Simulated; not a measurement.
NaYS₂:
```
NaYS2
1.0
    1.99231     1.15026     6.68178
   -1.99231     1.15026     6.68178
    0.00000    -2.30053     6.68178
Y Na S
1 1 2
Cartesian
  0.00000   0.00000  10.02268
  0.00000   0.00000   0.00000
  0.00000   0.00000   4.85365
  0.00000   0.00000  15.19170
```

Relaxed with PBE. Special points in fractions of this cell's reciprocal vectors: Γ (0.000, 0.000, 0.000); T (0.500, 0.500, 0.500); H2 (0.814, 0.186, 0.500); H0 (0.500, -0.186, 0.186); L (0.500, 0.000, 0.000); S0 (0.343, -0.343, 0.000); S2 (0.657, 0.000, 0.343); F (0.500, 0.000, 0.500).

**Question.** List the band energies nearest the valence-band maximum at these points for PBE (plane waves, PAW).

**Answer.** In eV from the valence-band maximum; about four levels below and three above (degenerate sets whole), none deeper than 8.9 eV; points with the same levels are listed once.

```csv
k,below,above
Γ,-1.56 -1.56 -0.15 0.00 0.00,3.51 3.51 3.93
T,-1.51 -1.51 -1.47 -0.10 -0.10,3.54 3.54 3.74
H2,-2.06 -1.57 -1.21 -0.93,3.76 4.21 4.74
L,-1.78 -1.49 -1.08 -0.68,2.77 5.19 5.26
S0,-2.19 -1.52 -1.24 -0.96,3.79 4.45 4.50
F,-1.40 -1.22 -0.83 -0.79,2.32 5.17 5.26
```

Space group R-3m. The workflow started from an entry of the Crystallography Open Database (COD, 302 K). Its standing as an ambient phase is unchecked. The cell was relaxed with PBE under the symmetry of its start; whether a distortion lowers the energy is not shown. The run is not spin-polarised. Scalar-relativistic: spin–orbit coupling is off unless named, which matters more the heavier the elements.

Potentials: the later of the program's two PAW sets.
